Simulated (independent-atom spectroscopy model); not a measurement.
Ion backscattering of Ho₃Sc

Material: Ho₃Sc, density 7.567 g/cm³ (from a DFT-relaxed cell). Calculated for a thin film: kinematic factor at the mean atomic weight, Rutherford cross section in the laboratory frame with L'Ecuyer screening, area = atoms × cross section. Energy loss, isotope splitting and nuclear resonances are left out, resolution is ideal, and atoms about as light as the ion give no peak.

Conditions: 0.1 MeV ¹H ions, scattering angle 165°.

```
energy (keV)  assignment  relative intensity  kinematic factor  cross section (b/sr)
        91.6          Sc                 3.7            0.9157                  57.4
        97.6          Ho               100.0            0.9763                   521
```

Task: How do the shares of the listed intensity compare with the atomic fractions?

Result: Ho: 96.5 % of the intensity, 75.0 % of the atoms; Sc: 3.5 % of the intensity, 25.0 % of the atoms. The Rutherford cross section grows roughly as Z².
